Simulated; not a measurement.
Input file for the program:

Input:
```yaml
crystal:
  lattice:
    - [4.1771075275, 0.0, 0.0]
    - [0.0, 4.1771075275, 0.0]
    - [0.0, 0.0, 4.1771075275]
  atoms:
    - { symbol: Ba, position: [0.5, 0.5, 0.5] }
    - { symbol: Hf, position: [0.0, 0.0, 0.0] }
    - { symbol: O, position: [0.0, 0.5, 0.0] }
    - { symbol: O, position: [0.5, 0.0, 0.0] }
    - { symbol: O, position: [0.0, 0.0, 0.5] }
kpoints:
  mp_grid: { grid: [7, 7, 7] }
  band_path:
    path:
      - [[0.0, 0.0, 0.0], [0.0, 0.5, 0.0], [0.5, 0.5, 0.0], [0.0, 0.0, 0.0], [0.5, 0.5, 0.5], [0.0, 0.5, 0.0]]  # Γ-X-M-Γ-R-X
      - [[0.5, 0.5, 0.5], [0.5, 0.5, 0.0]]  # R-M
      - [VBM, CBM]
    npoints: 18
hamiltonian:
  xc: r2scan
  pseudopotentials: { kind: paw }
scf:
  n_extra_bands: 10
  convergence: { dr2_threshold: 0.0000000001 }
  occupations: { method: fixed }
checkpoint: { write: static.run }
output:
  forces: true
  stress: true
  eigenvalues: true
  cutoff_correction: 700 eV
  dos:
    e_range: [-15.0, 12.0]
    de: 0.05
    nscf_kmesh: { grid: [10, 10, 10] }
    projected: { site_lists: { cell: [Ba, Hf, O] } }
```

Output (shortened):

```
Pseudopotential: Ba, paw, valence charge 10
Pseudopotential: Hf, paw, valence charge 26
Pseudopotential: O, paw, valence charge 6
Functional definition: r2SCAN
Crystal: 5 atoms, lattice volume = 72.883 Å³
Basis set: ecut = 500 eV, 1863 PW (Γ), exchange–correlation on 128×128×128 points (64 copies of the dense FFT grid, shifted against one another)
Bands: 37, of which v1, the nominal top of the filled ones, is band 27 counted from 1 (26 counted from 0)
Symmetry: 48 space group operations
Space group: Pm-3m (ITA 221), of the structure as read, at distance tolerance 4.2e-5 Å
k-points: 20 of 343
SCF iter   1: F=—  HF=-23413.636034 eV  |F-HF|=—  |Δ(HF+E_count)|=         —  Δρ=9.69e-3  dr2=7.45e-2  dr2_τ=2.40e-1  ethr=1.77e-3  ⟨swp⟩=4.7  Hψ=2626  notcnv=0  defer=139
preconditioner: auto → Resta (q_TF=auto, 2.595 Å⁻¹)
SCF iter   2: F=—  HF=-23413.741985 eV  |F-HF|=—  |Δ(HF+E_count)|=   1.06e-1  Δρ=4.69e-3  dr2=1.04e-2  dr2_τ=2.57e-3  ethr=1.38e-4  ⟨swp⟩=2.8  Hψ=1526  notcnv=0  defer=152
SCF iter   3: F=—  HF=-23413.740604 eV  |F-HF|=—  |Δ(HF+E_count)|=   1.38e-3  Δρ=2.71e-3  dr2=2.73e-3  dr2_τ=3.80e-4  ethr=1.92e-5  ⟨swp⟩=3.0  Hψ=1067  notcnv=0  defer=155
SCF iter   4: F=—  HF=-23413.740201 eV  |F-HF|=—  |Δ(HF+E_count)|=   4.03e-4  Δρ=6.19e-4  dr2=3.54e-4  dr2_τ=7.64e-5  ethr=5.06e-6  ⟨swp⟩=2.5  Hψ=1178  notcnv=0  defer=155
SCF iter   5: F=—  HF=-23413.740103 eV  |F-HF|=—  |Δ(HF+E_count)|=   9.75e-5  Δρ=2.32e-4  dr2=1.91e-5  dr2_τ=3.96e-6  ethr=6.55e-7  ⟨swp⟩=2.1  Hψ=1165  notcnv=0  defer=155
SCF iter   6: F=—  HF=-23413.740104 eV  |F-HF|=—  |Δ(HF+E_count)|=   4.84e-7  Δρ=5.39e-5  dr2=1.91e-6  dr2_τ=1.84e-7  ethr=3.54e-8  ⟨swp⟩=2.0  Hψ=1190  notcnv=0  defer=137
SCF iter   7: F=—  HF=-23413.740113 eV  |F-HF|=—  |Δ(HF+E_count)|=   9.31e-6  Δρ=6.51e-6  dr2=2.71e-8  dr2_τ=5.08e-9  ethr=3.53e-9  ⟨swp⟩=2.0  Hψ=1112  notcnv=0  defer=107
SCF iter   8: F=—  HF=-23413.740113 eV  |F-HF|=—  |Δ(HF+E_count)|=   1.14e-8  Δρ=9.24e-7  dr2=6.67e-10  dr2_τ=7.83e-11  ethr=5.01e-11  ⟨swp⟩=2.0  Hψ=1142  notcnv=0  defer=107
SCF iter   9: F=-23413.740113 eV  HF=-23413.740113 eV  |F-HF|=7.28e-11  |Δ(HF+E_count)|=  1.64e-10  Δρ=2.15e-7  dr2=3.89e-11  dr2_τ=5.59e-12  ethr=1.00e-12  ⟨swp⟩=14.3  Hψ=5182  notcnv=0
SCF 1 converged in 9 iterations: F = -23413.740113 eV  dr2 = 3.89e-11
NSCF: frozen V_eff on 20 k-points
NSCF: frozen V_eff on 20 k-points
NSCF: frozen V_eff on 20 k-points
NSCF: frozen V_eff on 20 k-points
NSCF: frozen V_eff on 3 k-points
NSCF: frozen V_eff on 6 k-points
NSCF: frozen V_eff on 6 k-points
NSCF: frozen V_eff on 6 k-points
NSCF: frozen V_eff on 6 k-points
NSCF: frozen V_eff on 3 k-points
NSCF: frozen V_eff on 129 k-points
NSCF: frozen V_eff on 56 k-points
SCF converged after 9 iterations
Free energy (F): -23413.740113 eV
Harris-Foulkes:  -23413.740113 eV  (|F-HF|=7.28e-11)
Internal energy: -23413.740113 eV  (E = F + TS)
E sigma→0 (E₀):  -23413.740113 eV
Estimated correction to a cutoff of 700 eV: -0.013638 eV
Fermi energy:    11.148855 eV
--- Per-component energies (eV) ---
  E_band       = -81.827306
  E_kinetic    = 1121.637221
  E_local      = -8017.786051  (includes V_loc(G=0)·N_el)
  E_nonlocal   = -1048.955271
  E_hartree    = 3653.980850
  E_xc         = -664.110177
  E_vxc        = -762.309264  (∫ρ·V_xc dr)
  E_paw        = -12683.750795  (= ΣΔE_a)
  E_vpaw       = 1275.634321  (= ΣTr[D̂ρ^β])
  E_aug_tail   = 0.002977  (compensation charges beyond the density's cutoff)
  E_vtau       = 41.986755  (kinetic-family band-sum trace: ∫τ·v_τ [+ j·A + Jᵃ·Aᵃ] dr)
  E_ewald      = -5775.054983
  E_core_change = 0.296115  (= ΣΔE_core)
  E_smearing   =  0.000000  (= −TS)
  E_closure    = 0.000000  (closes the sum)
  Σ components = -23413.740113   (vs F -23413.740113, Δ=0.00e0)
  [band-id]    e_kinetic+e_local+e_nonlocal+2·e_hartree+e_vxc+e_vpaw+e_augmentation_tail+e_vtau = -81.827611   (vs E_band -81.827306, Δ=-3.05e-4)
--- Forces (eV/Å), atoms counted from 1 ---
  atom   1  Ba     0.00000000     0.00000000     0.00000000
  atom   2  Hf     0.00000000     0.00000000     0.00000000
  atom   3  O      0.00000000     0.00000000     0.00000000
  atom   4  O      0.00000000     0.00000000     0.00000000
  atom   5  O      0.00000000     0.00000000     0.00000000
  max |Σ_I F_I| component: 0.0 eV/Å
--- Stress (GPa, compression-positive) ---
       -0.002601       0.000000       0.000000
        0.000000      -0.002601       0.000000
        0.000000       0.000000      -0.002601
  P = ⅓ Tr σ = -0.0026 GPa (-0.026 kbar)
--- Band table (eV; the first three rows and the last of 20) ---
  k-point 0: bands = ["-50.2380", "-18.3380", "-18.3380", "-18.3380", "-14.5897", "-6.3852", "-5.9029", "-5.9029", "0.6524", "0.6524", "0.6524", "1.4155", "1.4155", "1.4155", "1.4467", "1.4467", "1.4467", "1.4499", "9.5195", "9.5195", "9.5195", "10.2252", …
  k-point 1: bands = ["-50.2379", "-18.3666", "-18.3372", "-18.3372", "-14.5748", "-6.3702", "-5.8990", "-5.8142", "0.6696", "0.6696", "0.6911", "1.4146", "1.4146", "1.4285", "1.4464", "1.4484", "1.4484", "1.4498", "9.1710", "9.4682", "9.4682", "10.0511", …
  k-point 2: bands = ["-50.2377", "-18.4297", "-18.3354", "-18.3354", "-14.5415", "-6.4136", "-5.8902", "-5.5197", "0.7092", "0.7092", "0.7786", "1.4118", "1.4118", "1.4455", "1.4494", "1.4526", "1.4526", "1.4653", "8.2100", "9.3266", "9.3266", "9.7271", …
  k-point 19: bands = ["-50.2364", "-18.4649", "-18.4645", "-18.4645", "-14.4450", "-5.3102", "-5.2576", "-5.2576", "0.2056", "0.2056", "0.2694", "1.4499", "1.4637", "1.4642", "1.4642", "1.5213", "1.5213", "1.5241", "6.9710", "7.5431", "7.5431", "8.5907", …
```

Cost: roughly 50 core-seconds on shared cores.

The cell was relaxed with r²SCAN under the symmetry of its start; phonons on a 3×3×3 q-mesh show no instability, though that mesh does not hold the zone-boundary points M and R of the octahedral tilts. The run is not spin-polarised. Spin–orbit coupling is left out wherever it is not named.

Potentials: the later of the program's two PAW sets.

The program is a plane-wave DFT code.
